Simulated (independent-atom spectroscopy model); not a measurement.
Model calculation of the refractive index n = 1 − δ + i β from Henke atomic scattering factors, independent atoms; the tables cover 30 eV to 30 keV.

The intended calculation: Rb₂LiInF₆, density 4.293 g/cm³, photon energy 9251.7 eV.

**Question.** This was typed. What does the program do?

```yaml
formula: Rb2LiInF6
density: 4293   # g/cm3
photon_energy: 9251.7   # eV
```

**Answer.** It runs and returns δ = 9.172e-03, β = 3.407e-04. The density was typed in kg/m³, 1000 times too large, and δ and β scale with it. The sound input gives δ = 9.172e-06 and β = 3.407e-07.
